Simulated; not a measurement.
## Ba5Zr2N6: field gradients at two levels of theory

Cell: a computed structure from the Materials Project (it need not be an observed phase).

```cif
data_Ba5Zr2N6
_symmetry_space_group_name_H-M 'C2/c'
_symmetry_Int_Tables_number 15
_cell_length_a 11.3213
_cell_length_b 7.5371
_cell_length_c 14.9986
_cell_angle_alpha 90.000
_cell_angle_beta 96.302
_cell_angle_gamma 90.000
loop_
_atom_site_label
_atom_site_type_symbol
_atom_site_symmetry_multiplicity
_atom_site_Wyckoff_symbol
_atom_site_fract_x
_atom_site_fract_y
_atom_site_fract_z
Ba1 Ba 8 f 0.5373 0.2292 0.9791
Ba5 Ba 8 f 0.1547 0.9472 0.7060
Ba9 Ba 4 e 0.5000 0.9078 0.7500
Zr Zr 8 f 0.7761 0.1239 0.5773
N15 N 8 f 0.9411 0.0149 0.6206
N19 N 8 f 0.6442 0.0986 0.6628
N23 N 8 f 0.3030 0.8999 0.5577
```

One atom of each set is listed; the run and its k-mesh use a cell of 26 atoms with edges of 6.80, 6.80, 15.00 Å.

First run. Computed with an electronic-structure code: DFT, PBE, plane waves and PAW, scalar-relativistic, 420 eV cutoff, Γ-centred 5×5×2 k-points, Fermi–Dirac smearing 0.02 eV.

```json
{"site": "Ba1", "V_zz (10²¹ V/m²)": "8.47", "η": "0.30"}
{"site": "Ba5", "V_zz (10²¹ V/m²)": "15.75", "η": "0.37"}
{"site": "Ba9", "V_zz (10²¹ V/m²)": "9.20", "η": "0.92"}
{"site": "Zr", "V_zz (10²¹ V/m²)": "13.28", "η": "0.68"}
{"site": "N15", "V_zz (10²¹ V/m²)": "-3.92", "η": "0.49"}
{"site": "N19", "V_zz (10²¹ V/m²)": "-3.19", "η": "0.61"}
{"site": "N23", "V_zz (10²¹ V/m²)": "1.43", "η": "0.56"}
```

Second run. The same atoms and settings, except that the functional is r2SCAN and the cutoff is 500 eV.

**Question.** What does the second run give?

**Answer.** 

```csv
site,V_zz,η,change of V_zz
Ba1,8.92,0.31,+0.45
Ba5,16.20,0.37,+0.45
Ba9,9.53,0.94,+0.33
Zr,13.03,0.72,-0.25
N15,-4.04,0.52,-0.12
N19,-3.29,0.64,-0.10
N23,1.47,0.62,+0.04
```

The largest change of V_zz is on Ba5, from 15.75 to 16.20. In per cent, |V_zz| changes by +3 to +5 on Ba, -2 on Zr, +3 on N (all sites that start above 0.5).

For the first run: Without spin–orbit coupling (the program notes it for Ba and Zr) the gradients can shift by some per cent, and by up to a factor of two, as the program warns.
For the second run: The largest force is 0.3 eV/Å, so the atoms aren't at the calculated equilibrium and relaxing them would move these values. Without spin–orbit coupling (the program notes it for Ba and Zr) the gradients can shift by some per cent, and by up to a factor of two, as the program warns.

Time and hardware: of two timed runs behind this (inputs of 26 atoms), the shorter took 99 s of wall time and the longer 3.1 min, on 2 threads of Arm Neoverse V2. Launch command: `dft run input.yaml --threads 2 --pin off --max-ram 5120MiB --backend cpu --events-out ev --progress --plain --runs-dir out`. The hosts were shared, so the times are rough. The program was a development build.
